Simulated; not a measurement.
Level of theory: DFT, r²SCAN, scalar-relativistic, no spin polarisation; plane waves to 600 eV with PAW datasets, 8×8×8 k-mesh, Gaussian smearing of 0.05 eV. The datasets are the program's generated set soft_2.

A crystal of composition XSb, relaxed at this level of theory, gives this pattern between 10° and 80°.

Cu Kα1 powder pattern (kinematic, no thermal factors).
2θ (°) (relative intensity): 21.64 (9), 30.80 (100), 37.96 (3), 44.11 (19), 49.65 (5), 54.76 (41), 64.15 (13), 68.56 (3), 72.85 (18), 77.03 (2)

Question: Which lattice and cell does the pattern come from?

Answer: Cubic, space group Pm-3m (No. 221), a = 4.103 Å, b = 4.103 Å, c = 4.103 Å, α = 90.00°, β = 90.00°, γ = 90.00°. The line positions fix the lattice at most, not the space group, and lines under 1 % of the strongest aren't listed; this is the group of the computed cell.

The calculation on XSb, where X is one element, gave:

```
Band gap                                              : zero (metallic)
Density of states at the Fermi level                  : about 0.2 states/(eV·atom)
Bader charges                                         : X 1.66; Sb -1.66 e
f electrons (orthogonalised atomic orbitals)          : X 0.48
Formation energy from the elements (0 K, uncorrected) : -1.19 eV/atom
Bulk modulus (Birch–Murnaghan)                        : 55 GPa
Pressure derivative B0′                               : 4.1
```

Sites: X on 1a, Sb on 1b.

Question: Which element is X?
A. Pa
B. Ra
C. Th
D. Ac

Answer: D. X is Ac, so the compound is AcSb.

The cell came from substitution into a structure type; whether the compound takes it is for experiment to say.

Scalar-relativistic only: spin–orbit splittings of the heavy atoms' levels are missing.

Cost: 6 of the runs behind this (r2SCAN single point; inputs of 2 atoms) needed 7.6 to 29 s of wall time each (median 8 s), on 2 threads of Arm Neoverse V1. Launch command: `dft run input.yaml --threads 2 --pin off --max-ram 3072MiB --backend cpu --events-out ev --progress --plain --runs-dir out`. The hosts were shared with other jobs. The program was a development build.
